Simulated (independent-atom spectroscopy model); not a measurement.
## X-ray reflectivity of ZnO / GaAs

Model calculation of the specular X-ray reflectivity by Parratt recursion with Névot-Croce roughness and Henke factors; no beam divergence or background; θ is the grazing angle of incidence, not 2θ. Photon energy 8047.8 eV; layers from the top.

```tsv
layer	density (g/cm³)	thickness (nm)	roughness of its top (nm)
ZnO	5.58	2.67	0.85
GaAs	5.32	substrate	0.89
```

```tsv
θ (°)	log₁₀ R
0.1	-0.01
0.15	-0.01
0.2	-0.02
0.25	-0.03
0.3	-0.09
0.35	-0.87
0.4	-1.29
0.45	-1.60
0.5	-1.85
0.55	-2.08
0.6	-2.28
0.65	-2.47
0.7	-2.65
0.75	-2.82
0.8	-2.99
0.85	-3.15
0.9	-3.32
0.95	-3.48
1	-3.64
1.05	-3.81
1.1	-3.97
1.15	-4.14
1.2	-4.30
1.25	-4.47
1.3	-4.64
1.35	-4.80
1.4	-4.97
1.45	-5.13
1.5	-5.30
1.55	-5.46
1.6	-5.62
1.65	-5.78
1.7	-5.94
1.75	-6.10
1.8	-6.25
1.85	-6.41
1.9	-6.56
1.95	-6.72
2	-6.87
2.05	-7.03
```

The reflectivity stays below one half from 0.35° on. Away from its ends the grid shows no minima deeper than 0.02 in log₁₀ R, and log₁₀ R is -7.0 at 2.05°.
